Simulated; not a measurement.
BaGaHO2 in space group P4/mmm (No. 123; Ba on 1d, Ga on 1a, O on 2f, H on 1b), the unnamed program at the PBEsol level (PAW). The conduction-band minimum lies at Z, with 1 equivalent valley. Second derivatives d²E/dk² of the lowest band at one valley (eV·Å²), along Cartesian directions:

| direction | d²E/dk² |
|---|---|
| [100] | 41.34 |
| [010] | 41.34 |
| [001] | 110.9 |
| [110] | 41.34 |
| [101] | 76.17 |
| [011] | 76.17 |

**Question.** Find the principal effective masses, the density-of-states mass and the conductivity mass.

**Answer.** Off-diagonal terms follow from H_xy = H[110] − (H_xx + H_yy)/2, and m*/mₑ = 7.620 eV·Å² over each eigenvalue: 0.069, 0.18, 0.18. One valley's DOS mass (m₁m₂m₃)^(1/3) = 0.13, conductivity mass 3/(Σ 1/mᵢ) = 0.12 mₑ.

**Question.** What effective density of states Nc follows at 300 K for parabolic valleys?

**Answer.** Nc = 2.509e19 × 1 × (0.13)^(3/2) ≈ 1.2e18 cm⁻³.

The start of the workflow was typed in or built on a structure type; neither database checked (COD, Materials Project) lists it. Its standing as an ambient phase is unchecked. Symmetry was held in the PBEsol relaxation; phonons show weakly imaginary modes. Scalar-relativistic: spin–orbit coupling is off unless named, which matters more the heavier the elements.

Potentials: the earlier of the program's two PAW sets. The files were generated under PBE; for other functionals the program regenerates the frozen cores, and for LDA and PBEsol the local potential too.

Edges and masses are those of Kohn–Sham bands, whose gap is no quasiparticle gap.
